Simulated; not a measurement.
## Cu started on an In site in bixbyite In2O3, 80 atoms, charge 0

Method: DFT, PBEsol, PAW, plane waves.

Input:

```yaml
crystal:
  lattice:
    - [10.161438, 0.000000, 0.000000]
    - [0.000000, 10.161438, 0.000000]
    - [0.000000, 0.000000, 10.161438]
  atoms:
    - { symbol: In, position: [0.250366, 0.249657, 0.250670] }
    - { symbol: In, position: [0.467082, 0.998163, 0.254175] }
    - { symbol: In, position: [0.033648, 0.002490, 0.748672] }
    - { symbol: In, position: [0.250215, 0.465575, 0.000612] }
    - { symbol: In, position: [0.748532, 0.039276, 0.000532] }
    - { symbol: In, position: [0.996274, 0.252965, 0.465906] }
    - { symbol: In, position: [0.000672, 0.747640, 0.034316] }
    - { symbol: In, position: [0.031471, 0.500256, 0.250521] }
    - { symbol: In, position: [0.251495, 0.033601, 0.498887] }
    - { symbol: In, position: [0.498851, 0.252903, 0.033375] }
    - { symbol: In, position: [0.746712, 0.535482, 0.999952] }
    - { symbol: In, position: [0.250003, 0.964223, 0.001361] }
    - { symbol: In, position: [0.499171, 0.248964, 0.532312] }
    - { symbol: In, position: [0.529629, 0.995975, 0.752085] }
    - { symbol: In, position: [0.964430, 0.001188, 0.250057] }
    - { symbol: In, position: [0.748691, 0.248927, 0.252245] }
    - { symbol: In, position: [0.752646, 0.464482, 0.496564] }
    - { symbol: In, position: [0.248534, 0.536900, 0.498410] }
    - { symbol: In, position: [0.001579, 0.747143, 0.534083] }
    - { symbol: In, position: [0.998438, 0.249678, 0.964891] }
    - { symbol: In, position: [0.251640, 0.748544, 0.247199] }
    - { symbol: In, position: [0.500653, 0.749972, 0.465575] }
    - { symbol: In, position: [0.251527, 0.249009, 0.752208] }
    - { symbol: In, position: [0.463003, 0.498830, 0.748898] }
    - { symbol: In, position: [0.749758, 0.746370, 0.750782] }
    - { symbol: In, position: [0.248323, 0.749803, 0.749751] }
    - { symbol: In, position: [0.748541, 0.754062, 0.248893] }
    - { symbol: In, position: [0.748307, 0.251896, 0.749918] }
    - { symbol: In, position: [0.966453, 0.497474, 0.748104] }
    - { symbol: In, position: [0.750021, 0.962535, 0.499867] }
    - { symbol: In, position: [0.500464, 0.755869, 0.968767] }
    - { symbol: O, position: [0.388745, 0.153194, 0.383219] }
    - { symbol: O, position: [0.610445, 0.341226, 0.383818] }
    - { symbol: O, position: [0.106023, 0.157160, 0.612896] }
    - { symbol: O, position: [0.381899, 0.390648, 0.152103] }
    - { symbol: O, position: [0.382172, 0.611623, 0.342810] }
    - { symbol: O, position: [0.616622, 0.107389, 0.156827] }
    - { symbol: O, position: [0.152393, 0.382386, 0.391231] }
    - { symbol: O, position: [0.343714, 0.382542, 0.610506] }
    - { symbol: O, position: [0.153825, 0.615809, 0.113179] }
    - { symbol: O, position: [0.111107, 0.341347, 0.119610] }
    - { symbol: O, position: [0.118473, 0.107106, 0.349957] }
    - { symbol: O, position: [0.346915, 0.118190, 0.111169] }
    - { symbol: O, position: [0.610521, 0.654590, 0.121094] }
    - { symbol: O, position: [0.387812, 0.842708, 0.112422] }
    - { symbol: O, position: [0.846485, 0.879167, 0.108073] }
    - { symbol: O, position: [0.654481, 0.384269, 0.104744] }
    - { symbol: O, position: [0.882423, 0.111125, 0.848053] }
    - { symbol: O, position: [0.653780, 0.117642, 0.609628] }
    - { symbol: O, position: [0.842442, 0.115254, 0.389819] }
    - { symbol: O, position: [0.380493, 0.108876, 0.655320] }
    - { symbol: O, position: [0.893103, 0.340909, 0.619063] }
    - { symbol: O, position: [0.892248, 0.152765, 0.113388] }
    - { symbol: O, position: [0.879481, 0.392758, 0.347395] }
    - { symbol: O, position: [0.879806, 0.608387, 0.154652] }
    - { symbol: O, position: [0.108020, 0.846784, 0.881097] }
    - { symbol: O, position: [0.116982, 0.609770, 0.655056] }
    - { symbol: O, position: [0.117173, 0.389425, 0.843931] }
    - { symbol: O, position: [0.111137, 0.653471, 0.383683] }
    - { symbol: O, position: [0.619209, 0.889380, 0.346555] }
    - { symbol: O, position: [0.117259, 0.889346, 0.156674] }
    - { symbol: O, position: [0.345779, 0.880711, 0.388139] }
    - { symbol: O, position: [0.152592, 0.881120, 0.609771] }
    - { symbol: O, position: [0.344386, 0.616635, 0.893702] }
    - { symbol: O, position: [0.394959, 0.345949, 0.881575] }
    - { symbol: O, position: [0.608114, 0.154890, 0.880857] }
    - { symbol: O, position: [0.154904, 0.118689, 0.889911] }
    - { symbol: O, position: [0.890932, 0.657161, 0.882380] }
    - { symbol: O, position: [0.882337, 0.886378, 0.656539] }
    - { symbol: O, position: [0.654217, 0.883327, 0.890648] }
    - { symbol: O, position: [0.606659, 0.845118, 0.617203] }
    - { symbol: O, position: [0.388818, 0.651352, 0.615762] }
    - { symbol: O, position: [0.894246, 0.844277, 0.381486] }
    - { symbol: O, position: [0.614412, 0.609905, 0.843954] }
    - { symbol: O, position: [0.616379, 0.389942, 0.658873] }
    - { symbol: O, position: [0.380147, 0.888489, 0.844342] }
    - { symbol: O, position: [0.844294, 0.616195, 0.613452] }
    - { symbol: O, position: [0.652829, 0.615077, 0.388912] }
    - { symbol: O, position: [0.845986, 0.382963, 0.891440] }
    - { symbol: Cu, position: [0.534289, 0.502626, 0.246709], spin: 2 }
  symmetry: { detect: false }
kpoints:
  mp_grid: { grid: [1, 1, 1], shift: [0.25, 0.25, 0.25] }
hamiltonian:
  xc: pbesol
magnetization:
  spin_polarized: true
scf:
  occupations: { method: fermi_dirac, width: 0.01 }
relax:
  f_tol: 0.03
  max_steps: 80
  escape_saddle: false
  adjacent_minimum: "off"
output:
  forces: true
  eigenvalues: true
  populations: true
```

Command:

```sh
dft run in.yaml --threads 4 --pin off --max-ram 42750MiB --runs-dir r --events-out ev --progress --plain --backend cuda --devices 0, --max-vram 37GiB
```

Output (machine lines and repeated set-up lines are left out; […] marks rows cut from tables):

```
Pseudopotentials: kind: paw
Functional definition: PBEsol
  exchange = pbesol_x
  correlation = pbesol_c
Crystal: 80 atoms, lattice volume = 1049.217 Å³
Basis set: ecut = 420 eV, 20377 PW (Γ), exchange–correlation on 144×144×144 points (8 copies of the dense FFT grid, shifted against one another)
Bands: 436, of which v1, the nominal top of the filled ones, is band 355 counted from 1 (354 counted from 0)
Symmetry: 1 space group operations
k-points: 1
Non-local potential: In, projectors of the file, l = 0: 2, l = 1: 2, l = 2: 2, l = 3: 2
Non-local potential: O, projectors of the file, l = 0: 2, l = 1: 2, l = 2: 1
[…]
Initial density: superposition of atomic densities (chi_scale 0.1, normalization cell, long waves kept (reshape's long-wave potential 0.04 eV rms))
Starting moments: Σ|m| = 2 μB on 1 of 80 sites
Initial wavefunctions: pseudopotential atomic-orbital guess
Functional: x = pbesol(κ = 0.804, μ = 0.12345679012345678), c = pbesol(β = 0.046)
SCF iter   1: F=—  HF=-204810.079195 eV  |F-HF|=—  |Δ(HF+E_count)|=         —  Δρ=3.79e-2 (↑3.79e-2 ↓3.39e-2)  dr2=3.65e1  dr2_m=8.01e-1  M=2.000 μB ∫|m|=2.024 μB  β_m=0.30  ethr=3.10e-3  ⟨swp⟩=6.0  Hψ=3188  notcnv=0
[…]
spin=Collinear: Resta preconditioning applied to the charge; magnetization (m = ρ↑ − ρ↓) channel mixes plain (no charge-response kernel on spin).
SCF iter   2: F=—  HF=-204805.614826 eV  |F-HF|=—  |Δ(HF+E_count)|=    4.46e0  Δρ=3.46e-2 (↑2.50e-2 ↓3.46e-2)  dr2=1.68e1  dr2_m=3.14e0  M=2.000 μB ∫|m|=2.049 μB  β_m=0.30  ethr=3.10e-3  ⟨swp⟩=2.0  Hψ=1493  notcnv=0  defer=152
[…]
Mixer restart at iter 8: flushing history
spin-set hold released at iteration 8 (site moments contracting): the magnetisation degrees of freedom join the quasi-Newton model from the next iteration; the mixer history was flushed
[…]
SCF 1 converged in 15 iterations: F = -204801.108199 eV  dr2 = 2.21e-6
[…]
relax step   1: F+E_penalty+E_count = -204801.10819853 eV  Δ(F+E_penalty+E_count) = +0.000e0 eV  max|allowed force component| = 1.099e0 eV/Å  Δτ_max = 0.0000 Å  (15 SCF iters, dr2 threshold 2.25e-5 eV, accepted)
Initial density: handed on by an earlier stage of this run
Starting moments: Σ|m| = 2 μB on 1 of 80 sites; this step starts from the density that it was given
Initial wavefunctions: those handed on with the density
[…]
spin=Collinear: Resta preconditioning applied to the charge; magnetization (m = ρ↑ − ρ↓) channel mixes plain (no charge-response kernel on spin).
[…]
relax step   2: F+E_penalty+E_count = -204801.79624406 eV  Δ(F+E_penalty+E_count) = -6.880e-1 eV  max|allowed force component| = 4.108e-1 eV/Å  Δτ_max = 0.1111 Å  (9 SCF iters, dr2 threshold 7.55e-5 eV, accepted)
[…]
spin=Collinear: Resta preconditioning applied to the charge; magnetization (m = ρ↑ − ρ↓) channel mixes plain (no charge-response kernel on spin).
SCF 3 converged in 9 iterations: F = -204802.020158 eV  dr2 = 5.92e-6
relax step   3: F+E_penalty+E_count = -204802.02015797 eV  Δ(F+E_penalty+E_count) = -2.239e-1 eV  max|allowed force component| = 1.674e-1 eV/Å  Δτ_max = 0.0766 Å  (9 SCF iters, dr2 threshold 1.05e-5 eV, accepted)
[…]
preconditioner: auto → Resta (q_TF=auto, 2.556 Å⁻¹)  ε∞=4.7  [insulator: Δε(μ)=0.537 eV  Ē_g=15.786 eV  σ=0.010 eV  W_gap=1.00  n_scr=304 (ndim 8)  ℏωp=30.4 eV  f_vac=0.049  D(μ)=0.00/eV (n_scr^D=0)  ε∞_Penn≈4.7]
spin=Collinear: Resta preconditioning applied to the charge; magnetization (m = ρ↑ − ρ↓) channel mixes plain (no charge-response kernel on spin).
[…]
SCF 4 converged in 7 iterations: F = -204802.026222 eV  dr2 = 1.43e-6
relax step   4: F+E_penalty+E_count = -204802.02622176 eV  Δ(F+E_penalty+E_count) = -6.064e-3 eV  max|allowed force component| = 6.316e-2 eV/Å  Δτ_max = 0.0117 Å  (7 SCF iters, dr2 threshold 3.92e-6 eV, accepted)
[…]
preconditioner: auto → Resta (q_TF=auto, 2.556 Å⁻¹)  ε∞=4.7  [insulator: Δε(μ)=0.528 eV  Ē_g=15.785 eV  σ=0.010 eV  W_gap=1.00  n_scr=304 (ndim 8)  ℏωp=30.4 eV  f_vac=0.049  D(μ)=0.00/eV (n_scr^D=0)  ε∞_Penn≈4.7]
spin=Collinear: Resta preconditioning applied to the charge; magnetization (m = ρ↑ − ρ↓) channel mixes plain (no charge-response kernel on spin).
[…]
SCF iter   6: F=—  HF=-204802.026557 eV  |F-HF|=—  |Δ(HF+E_count)|=   1.07e-7  Δρ=2.86e-6 (↑2.66e-6 ↓2.86e-6)  dr2=3.23e-7  dr2_m=1.65e-8  M=2.000 μB ∫|m|=2.191 μB  β_m=0.60  ethr=2.17e-10  ⟨swp⟩=2.0  Hψ=1429  notcnv=0  defer=152
SCF iter   7: F=-204802.026557 eV  HF=-204802.026557 eV  |F-HF|=4.31e-8  |Δ(HF+E_count)|=   3.04e-8  Δρ=1.64e-6 (↑1.38e-6 ↓1.64e-6)  dr2=9.23e-8  dr2_m=2.51e-9  M=2.000 μB ∫|m|=2.191 μB  ethr=1.41e-11  ⟨swp⟩=8.0  Hψ=3181  notcnv=0
SCF 5 converged in 7 iterations: F = -204802.026557 eV  dr2 = 9.23e-8
relax step   5: F+E_penalty+E_count = -204802.02655701 eV  Δ(F+E_penalty+E_count) = -3.353e-4 eV  max|allowed force component| = 2.423e-2 eV/Å  Δτ_max = 0.0091 Å  (7 SCF iters, accepted)
SCF converged after 7 iterations
Magnetization: 2.0000 μB (356.0000 up, 354.0000 down)
Absolute magnetization: 2.1886 μB (∫|ρ↑−ρ↓|, with the PAW one-centre terms)
Spin contamination: 0.0039 ħ² per cell (⟨S²⟩ above its minimum at these occupations)
Per-site moments (μB) at R_I (Å): [(0.0012556416908684172, 0.8963677046170531), (0.0002123352446317361, 0.8832082433043087), (-6.956781111729861e-6, 0.8822379025815323), (0.0009286891999255785, 0.879317069403429), (-2.118874884216294e-5, 0.8821013230635746), (-4.505598719045535e-5, 0.8806121947459095), (-1.9007546771419874e-5, 0.8805259205537813), (0.00011079941174018198, 0.8841194766740265), (0.0
Free energy (F): -204802.026557 eV
Harris-Foulkes:  -204802.026557 eV  (|F-HF|=4.31e-8)
Internal energy: -204802.026557 eV  (E = F + TS)
E sigma→0 (E₀):  -204802.026557 eV
Fermi energy:    9.029031 eV
--- Per-component energies (eV) ---
  E_band       = -665.985237
  E_kinetic    = 16272.752160
  E_local      = -53874.320700  (includes V_loc(G=0)·N_el)
  E_nonlocal   = 14251.052744
  E_hartree    = 21061.250066
  E_xc         = -10146.723158
  E_vxc        = -7637.605616  (∫ρ·V_xc dr)
  E_paw        = -135712.931203  (= ΣΔE_a)
  E_vpaw       = -11800.478419  (= ΣTr[D̂ρ^β])
  E_aug_tail   = 0.115788  (compensation charges beyond the density's cutoff)
  E_ewald      = -56662.435254
  E_core_change = 9.212999  (= ΣΔE_core)
  E_smearing   = -0.000000  (= −TS)
  E_closure    = -0.000000  (closes the sum)
  Σ components = -204802.026557   (vs F -204802.026557, Δ=0.00e0)
--- Forces (eV/Å), atoms counted from 1 ---
  atom   1  In     0.00692660     0.00478230    -0.00380067
  atom   2  In     0.00104786    -0.00112934    -0.00073463
  atom   3  In     0.00066573    -0.00077687     0.00038772
  atom   4  In     0.00588331    -0.00070217     0.00308828
  atom   5  In    -0.00306432     0.00013449     0.00098894
  atom   6  In     0.00054985     0.00143474    -0.00207802
  atom   7  In     0.00037843    -0.00215988     0.00106713
  atom   8  In     0.00095071     0.00104550    -0.00057024
  atom   9  In     0.00247515     0.00045849    -0.00063888
  atom  10  In    -0.00223350     0.00485780     0.00408161
  atom  11  In    -0.00547142     0.00276133     0.00140555
[…]
  atom  71  O      0.00109661     0.00141029     0.00060607
  atom  72  O     -0.00212226     0.00200556     0.00108487
  atom  73  O      0.00015861     0.00099563     0.00029254
  atom  74  O      0.00089109     0.00091635    -0.00280396
  atom  75  O      0.00143319    -0.00175197     0.00085982
  atom  76  O     -0.00126325     0.00085265    -0.00022028
  atom  77  O      0.00234051     0.00042598     0.00025276
  atom  78  O     -0.00252484    -0.00201332     0.00023524
  atom  79  O      0.00162081    -0.00134086    -0.00107072
  atom  80  Cu     0.02422645     0.00272148    -0.00102628
  max |Σ_I F_I| component: 1.19e-5 eV/Å
--- Band table (eV) ---
  k-point 0 ↑: bands = ["-104.0604", "-61.7358", "-61.4826", "-61.3862", "-9.2164", "-8.9886", "-8.9769", "-8.9635", "-8.8339", "-8.8180", "-8.7995", "-8.7501", "-8.6721", "-8.6501", "-8.6144", "-8.6054", "-8.5905", "-8.5667", "-8.5540", "-8.5499", "-8.5313", "-8.5236", "-8.4947", "-8.4783", "-8.4674", "-8.4429", "-8.3939", "-8.3711", "-8.3570", "-8.3390", "-8.3245", "-8.3116", "-8.3087", "-8.2959 …
  k-point 0 ↓: bands = ["-102.9234", "-60.5097", "-60.4274", "-60.3510", "-9.1916", "-8.9683", "-8.9557", "-8.9332", "-8.8093", "-8.8019", "-8.7631", "-8.7219", "-8.6400", "-8.6324", "-8.6000", "-8.5814", "-8.5696", "-8.5531", "-8.5388", "-8.5250", "-8.5144", "-8.4892", "-8.4714", "-8.4553", "-8.4392", "-8.4147", "-8.3696", "-8.3488", "-8.3272", "-8.3228", "-8.3086", "-8.3002", "-8.2945", "-8.2740 …
--- Relaxed structure (5 steps of the walk, 5 accepted, 0 SCFs on fresh bases) ---
  F+E_penalty+E_count = -204802.02655701 eV   max|allowed force component| = 2.423e-2 eV/Å
  atoms:
    - { symbol: In, position: [0.25357148540872143, 0.25236991562561883, 0.2523250397203956] }
    - { symbol: In, position: [0.4659980725859607, 0.999586245179741, 0.2500478289994927] }
    - { symbol: In, position: [0.03277583001430864, -0.00042294915078317126, 0.7500360490986399] }
    - { symbol: In, position: [0.25295731522111553, 0.4662531650630758, 0.0024631373597636666] }
    - { symbol: In, position: [0.749019210649007, 0.03458088586665244, 0.0003744421632405448] }
    - { symbol: In, position: [0.9997852394343154, 0.2493043158048391, 0.46687047398781784] }
    - { symbol: In, position: [-0.0002626843199999766, 0.7498579588009195, 0.03325761140485439] }
    - { symbol: In, position: [0.034195522894955935, 0.4995724994209203, 0.2500372532296998] }
    - { symbol: In, position: [0.2494647434050985, 0.03218274550192607, 0.4997663315492999] }
    - { symbol: In, position: [0.5010306837986265, 0.25373081321571966, 0.03812353936593784] }
    - { symbol: In, position: [0.7471812276079502, 0.5337910969163377, 1.002316424385022] }
    - { symbol: In, position: [0.24950466061607002, 0.9669393617600611, 0.00030421039248624946] }
    - { symbol: In, position: [0.49837383184006673, 0.250594565985828, 0.533702972142861] }
    - { symbol: In, position: [0.5328074304478555, 0.9995645595312295, 0.7500470173183044] }
    - { symbol: In, position: [0.9658538954002018, -0.0004007514882319663, 0.25004236088038945] }
    - { symbol: In, position: [0.7478455862683263, 0.25153143411598816, 0.25267216939446435] }
    - { symbol: In, position: [0.747223443997181, 0.46525787815818853, 0.4977696343549461] }
    - { symbol: In, position: [0.2529124017277926, 0.5329405950309511, 0.4976502072007912] }
    - { symbol: In, position: [-0.0002188069048069176, 0.7486586863583196, 0.5325005204119807] }
    - { symbol: In, position: [0.9998084049633466, 0.2505366233583407, 0.9675412193531484] }
    - { symbol: In, position: [0.2535405167484363, 0.7467792131275033, 0.24777507592574696] }
    - { symbol: In, position: [0.5009849944512422, 0.745427792071165, 0.4619345967794144] }
    - { symbol: In, position: [0.2488856439422197, 0.2498001628664698, 0.751339349953201] }
    - { symbol: In, position: [0.46497995029453504, 0.49957682521830016, 0.7500608417608106] }
    - { symbol: In, position: [0.748848011852036, 0.7495321762998106, 0.7495321620839528] }
    - { symbol: In, position: [0.24888100161605456, 0.7493405569619367, 0.7487398305365874] }
    - { symbol: In, position: [0.7478033090262813, 0.7476281542914244, 0.24733534197133814] }
    - { symbol: In, position: [0.7488481542043335, 0.24961885845420945, 0.7505535941283498] }
    - { symbol: In, position: [0.9647273583826722, 0.49957770818277664, 0.7500286069134282] }
    - { symbol: In, position: [0.7489974764573257, 0.9646049045390238, 0.4997204566760182] }
    - { symbol: In, position: [0.4983923369934801, 0.7485460240330624, 0.9664613676608655] }
    - { symbol: O, position: [0.3899940213148627, 0.15192126915462634, 0.38329699812230905] }
    - { symbol: O, position: [0.6026600027848422, 0.34990600990881787, 0.37959021789368236] }
    - { symbol: O, position: [0.10936086238761458, 0.1537233683421265, 0.6185125261738992] }
    - { symbol: O, position: [0.38982405708596857, 0.3956776668145833, 0.1599179565697356] }
    - { symbol: O, position: [0.38983797855981794, 0.6035243737080168, 0.3401073176102139] }
    - { symbol: O, position: [0.6179293334219421, 0.11111679310206868, 0.15583373116200214] }
    - { symbol: O, position: [0.15439771959724222, 0.381649215768121, 0.39082699091341466] }
    - { symbol: O, position: [0.3442390467038873, 0.38140576784739, 0.6115535695377878] }
    - { symbol: O, position: [0.15431858428770642, 0.6174966325201916, 0.10925231505405951] }
    - { symbol: O, position: [0.11335889116112337, 0.34531235512172487, 0.11901197324356182] }
    - { symbol: O, position: [0.11791537075232864, 0.11021538156517646, 0.3455764210048344] }
    - { symbol: O, position: [0.3458047580399633, 0.11995954615281867, 0.11081452741712049] }
    - { symbol: O, position: [0.6026490801393503, 0.6491057813329897, 0.12047145881394068] }
    - { symbol: O, position: [0.3898855395857785, 0.8472458296410356, 0.1167624989108601] }
    - { symbol: O, position: [0.8442410056483848, 0.8817820184787138, 0.10933573923933045] }
    - { symbol: O, position: [0.6509445127156273, 0.38911644690402153, 0.12095274110740648] }
    - { symbol: O, position: [0.8815495221102295, 0.11004546271229917, 0.8461000776744879] }
    - { symbol: O, position: [0.6532032637144034, 0.11717820663573299, 0.6101378291626558] }
    - { symbol: O, position: [0.8442310951153282, 0.11735417431745389, 0.390581463033684] }
    - { symbol: O, position: [0.3810195686302161, 0.10994549117232401, 0.6549602130970676] }
    - { symbol: O, position: [0.8882666762236789, 0.34541312512041655, 0.6183969412347184] }
    - { symbol: O, position: [0.8888632829443106, 0.15584241811218766, 0.11908820424410277] }
    - { symbol: O, position: [0.8825015471509167, 0.38930547272839716, 0.34657869372761124] }
    - { symbol: O, position: [0.8824679916353069, 0.6099158349258385, 0.1534869857863182] }
    - { symbol: O, position: [0.10933302912758915, 0.8453863177765952, 0.8816254549462383] }
    - { symbol: O, position: [0.11660198030992544, 0.6088447598968213, 0.6528705622338956] }
    - { symbol: O, position: [0.11663181254059328, 0.3902790829004838, 0.8472112421478409] }
    - { symbol: O, position: [0.11338780454670368, 0.65383704435868, 0.38108271421089374] }
    - { symbol: O, position: [0.61787019541242, 0.8878417223157601, 0.3442622922437187] }
    - { symbol: O, position: [0.11789956837461332, 0.8890103279702988, 0.1545608578305444] }
    - { symbol: O, position: [0.3458057066853481, 0.879218941078632, 0.3892382146069435] }
    - { symbol: O, position: [0.1533590893259024, 0.8813931338787563, 0.6093868935676398] }
    - { symbol: O, position: [0.3442995137411685, 0.617749651026905, 0.8884354678451821] }
    - { symbol: O, position: [0.38967201761975184, 0.3456498914029447, 0.8842354065494898] }
    - { symbol: O, position: [0.6089267062774646, 0.15580540680146596, 0.8840700983125173] }
    - { symbol: O, position: [0.15342124352699182, 0.11776910267379338, 0.8908275800551086] }
    - { symbol: O, position: [0.8883575631459386, 0.6537852108436026, 0.8816161630451577] }
    - { symbol: O, position: [0.8814798704712595, 0.889096057606039, 0.6539867057996901] }
    - { symbol: O, position: [0.6532412094220011, 0.8819416841803427, 0.889986241203951] }
    - { symbol: O, position: [0.6088416410318357, 0.8433031422502032, 0.6160511557773677] }
    - { symbol: O, position: [0.3897271373154063, 0.653536014959115, 0.6158227872722609] }
    - { symbol: O, position: [0.8888437050158181, 0.8434340849781746, 0.3809729900704607] }
    - { symbol: O, position: [0.6169984665207158, 0.6094585300562093, 0.8460451610932862] }
    - { symbol: O, position: [0.6169236553202374, 0.38971841133356316, 0.6540617027903476] }
    - { symbol: O, position: [0.38101438731527926, 0.8892391274955586, 0.8451276822153492] }
    - { symbol: O, position: [0.842570292970344, 0.6175854675887668, 0.6072062253529512] }
    - { symbol: O, position: [0.650845222911409, 0.6098834827391972, 0.37913994460269285] }
    - { symbol: O, position: [0.8426875356557897, 0.38162874814906955, 0.8927921324234507] }
    - { symbol: Cu, position: [0.5356766846799564, 0.49948599255062825, 0.25012226596497167] }
--- Löwdin populations: 80 sites ---
  site symbol       q [e]    m [muB]
     0     In     11.8675    -0.0015
     1     In     11.8618    -0.0007
[…]
    78      O      6.7136     0.0109
    79     Cu     17.6550     0.7560
  spilling = 0.003037 (of n_electrons = 710.000000)
```

Absolute energies hang on the potentials; compare differences alone.

One k point and one spin start were run, so the state needn't be the lowest, and an added charge can sit in a band of the host.

Time: 9.8 s of wall time on one NVIDIA H100 with 4 processor threads, on a host shared with other runs; peak host memory 1.6 GiB.
